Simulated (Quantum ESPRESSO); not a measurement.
LuI3, space group P6₃/mmc (No. 194):

```
LuI3
1.0
   11.12532     0.00000     0.00000
   -5.56266     9.63481     0.00000
    0.00000     0.00000     3.91535
Lu I
2 6
Cartesian
 -0.00001   6.42321   2.93651
  5.56265   3.21161   0.97884
 -0.00001   4.15597   0.97884
  5.56265   5.47885   2.93651
  7.52614   2.07799   2.93651
 -1.96349   7.55683   0.97884
  1.96348   7.55683   0.97884
  3.59917   2.07799   2.93651
```
The cell comes from the Materials Project (a computed structure). It is LuI3 in P6₃/mmc; whether this form has been observed was not checked. Stability against distortions was not tested. Forces on the atoms reach 0.21 eV/Å at this level. The layers lie 4.2 Å apart; this gap hangs on dispersion, and neither it nor the stacking was checked against the measured crystal. The run has no spin polarisation.

| site | Wyckoff letter | site symmetry |
|---|---|---|
| Lu | d | -6m2 |
| I | h | mm2 |

Cores are frozen. Lu, I had no test against all-electron runs. Spin–orbit coupling is left out, a limit on Lu, I.

Task: Where does symmetry force the field gradient to vanish or to be axial, and what does a PBE PAW density (pw.x of a modified build of Quantum ESPRESSO, JTH datasets) with the all-electron reconstruction of Petrilli and co-workers give?

Result: 
```json
[
 {"site": "Lu", "by symmetry": "axial, η = 0 (an axis of order 3 or more)", "Vzz (a.u.)": "-1.426", "η_Q": "0.00"},
 {"site": "I", "by symmetry": "η is free", "Vzz (a.u.)": "-2.264", "η_Q": "0.03"}
]
```
